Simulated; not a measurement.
Here is the system:

CaSnS$_{3}$:
Space group R-3, hexagonal axes (No. 148); a = b = 6.656 Å, c = 18.407 Å, α = β = 90.00°, γ = 120.00°

```tsv
atom	site	symmetry	x	y	z
Ca	6c	3.	0.0000	0.0000	0.3581
Sn	6c	3.	0.0000	0.0000	0.1571
S	18f	1	0.3145	0.0316	0.2464
```
(The calculation used a cell of 10 atoms; values per cell refer to that cell.)

This is the PBEsol-relaxed structure.

Task: All from plane-wave PAW PBEsol, unless another level is named. Estimate the Born charges (a third of the trace).

Result: Ca +2.67, Sn +4.13, S -2.27 e.

Task: Next, the electronic dielectric constant ε∞ (DFPT)?

Result: 7.31 (xx = yy), 6.51 (zz).

The workflow started from a Materials Project entry (that database holds measured and hypothetical structures alike); the Crystallography Open Database copy checked does not list it. Its standing as an ambient phase is unchecked. The cell was relaxed with PBEsol under the symmetry of its start; of distortions, only those at the zone centre were tested. Spin–orbit coupling is left out wherever it is not named.

Potentials: the later of the program's two PAW sets.
